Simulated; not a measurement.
Co2C:
```
CELL_PARAMETERS angstrom
      2.86991     0.00000     0.00000
     -1.43496     2.48542     0.00000
      0.00000     0.00000     3.94841
ATOMIC_POSITIONS crystal
  C  0.00000 0.00000 0.00000
  Co 0.33333 0.66667 0.23142
  Co 0.66667 0.33333 0.76858
```
The run is spin-polarised; directions of the spins, atom by atom: 0 ↑ ↑.

Relaxed with r²SCAN. Special points in fractions of this cell's reciprocal vectors: Γ (0.000, 0.000, 0.000); M (0.500, 0.000, 0.000); K (0.333, 0.333, 0.000); A (0.000, 0.000, 0.500); L (0.500, 0.000, 0.500); H (0.333, 0.333, 0.500).

**Question.** List the band energies nearest the Fermi level at these points for r²SCAN in a plane-wave PAW code.

**Answer.** In eV from the Fermi level; about four levels below and three above (degenerate sets whole), none deeper than 8.9 eV; … stands for higher levels left out; points with the same levels are listed once.

```tsv
k	below	above
Γ ↑	-2.51 -2.51 -2.09 -2.09 -1.83	1.08 4.77 4.77
M ↑	-1.75 -1.48 -1.32 -0.98	1.22 1.64 5.38
K ↑	-1.59 -1.24 -1.24 -0.24	1.81 …
A ↑	-1.99 -1.99 -1.93 -1.93	4.34 4.34 4.71
L ↑	-2.32 -1.79 -1.66 -1.59	0.32 2.93 3.05
H ↑	-2.20 -2.20 -0.67 -0.67	0.73 1.10 …
Γ ↓	-1.93 -1.93 -1.73 -1.73 -1.26	0.02 0.02 1.60
M ↓	-2.18 -0.96 -0.94 -0.21	0.03 0.60 1.92
K ↓	-3.28 -3.28 -3.01 -0.68 -0.68	0.21 0.21 0.39
A ↓	-2.29 -2.29 -1.91 -1.05 -1.05	0.17 0.17 4.62 4.62
L ↓	-0.87 -0.86 -0.16 -0.07	1.61 3.56 …
H ↓	-1.61 -1.45 -1.45 -1.29	0.94 0.94 1.45
```

Space group P-3m1. A made-up cell: these elements were put on the sites of a structure type; neither database checked (COD, Materials Project) lists it. COD files the formula under space group No. 58. Its standing as an ambient phase is unchecked. The cell was relaxed with r²SCAN under the symmetry of its start; whether a distortion lowers the energy is not shown. Spin order of the final state: ferromagnetic, chosen from 2 collinear starts compared on coarse meshes (ties went to the first, and starts can fall back to one state), not a proven ground state. Other orbital occupations within this spin state were not tried.

Potentials: the earlier of the program's two PAW sets. The files were generated under PBE; for other functionals the program regenerates the frozen cores, and for LDA and PBEsol the local potential too.
